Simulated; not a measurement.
The relaxed structure here is a generated cell of ZnS: the first start was made by placing the elements on the sites of a structure type, and the end was not matched to a known phase here, so it may be hypothetical. Known forms of ZnS include space group No. 186, 216.

A relaxed structure of ZnS. Space group P4/mmm (No. 123). These are r2SCAN (plane waves to 500 eV, PAW, scalar-relativistic) values and carry that method's errors.

```xyz
2
Lattice="2.5024 0.0000 0.0000 0.0000 2.5024 0.0000 0.0000 0.0000 5.3655" Properties=species:S:1:pos:R:3 pbc="T T T"
S      1.2512     1.2512     2.6827
Zn     1.2512     1.2512     0.0000
```

```yaml
volume_per_atom: 16.80 Å³
density: 4.82 g/cm³
band_gap: no gap (metallic)
Density of states at the Fermi level: about 0.27 states/eV/atom (0.05 eV Fermi–Dirac broadening, 18×18×9 k-mesh)
shortest_distances: S–S 2.50 Å; Zn–Zn 2.50 Å; S–Zn 2.68 Å
k-mesh: 18×18×9
```

Band energies at high-symmetry points (eV from the Fermi level; labels of this space group; no spin-orbit coupling), from −5 eV up to 3.0 eV:

| point | energies |
|---|---|
| Γ | – |
| X | -3.34 -0.72 0.18 |
| M | -0.72 |
| Z | -1.65 1.21 |
| R | -3.57 -1.57 2.91 |
| A | -0.54 |

No spin polarisation in the result.

The run could not lose the symmetry of its start, so the end can be a saddle point.
